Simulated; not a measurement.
Li₂O₂:
Space group P6₃/mmc (No. 194); a = 3.112 Å, b = 3.112 Å, c = 7.594 Å, α = 90.00°, β = 90.00°, γ = 120.00°

```csv
atom,site,symmetry,x,y,z
Li,2a,-3m.,0.0000,0.0000,0.0000
Li,2c,-6m2,0.3333,0.6667,0.2500
O,4f,3m.,0.6667,0.3333,0.1494
```

Relaxed at zero pressure with the unnamed program at the r²SCAN level (PAW).

Question: The volume is raised by 6 % and shape and atoms relax at that volume. What pressure results, and how do the axes share the change?

Answer: -4.2 GPa; a 1.8 %, b 1.8 %, c 2.2 %; the energy rises by 7 meV/atom.

Question: The gap sampled on the k-mesh is 2.83 eV before. And after?

Answer: 2.74 eV.

Question: Give the new structure.

Answer: 
Space group P6₃/mmc (No. 194); a = b = 3.1693 Å, c = 7.7619 Å, α = β = 90.00°, γ = 120.00°

```csv
atom,site,symmetry,x,y,z
Li,2a,-3m.,0.0000,0.0000,0.0000
Li,2c,-6m2,0.3333,0.6667,0.2500
O,4f,3m.,0.6667,0.3333,0.1512
```

The phase is kept; no other phase was compared at this pressure.

Space group P6_3/mmc. The workflow started from a Materials Project entry (that database holds measured and hypothetical structures alike); the Crystallography Open Database files this formula in space group No. 194, but the cells were not matched. Whether it is the stable phase at ambient conditions was not checked. The r²SCAN relaxation kept the symmetry of its start; its stability against distortions is not shown here.

Potentials: the later of the program's two PAW sets.
